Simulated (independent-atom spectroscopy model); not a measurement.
La₂Er₃Ge₃: electron backscattering and penetration

Material: La₂Er₃Ge₃, density 7.683 g/cm³ (from a DFT-relaxed cell). Monte Carlo simulation with 6000 electron tracks, free-atom Dirac elastic cross sections and the Joy-Luo stopping power; no straggling, secondaries or channelling.

Beam tilt 0° from the normal.

| beam (keV) | backscatter coefficient | mean exit energy / beam energy | depth holding 99 % of tracks (nm) | median deposition depth (nm) | radius holding 90 % of exits (nm) |
| --- | --- | --- | --- | --- | --- |
| 3 | 0.40 | 0.74 | 76 | 22 | 34 |
| 5 | 0.41 | 0.73 | 150 | 44 | 72 |
| 10 | 0.41 | 0.74 | 430 | 120 | 220 |

Run: 0.60 s of CPU time on 1 thread of Intel(R) Xeon(R) Processor @ 2.60GHz (shared host), peak memory 0.87 GiB.
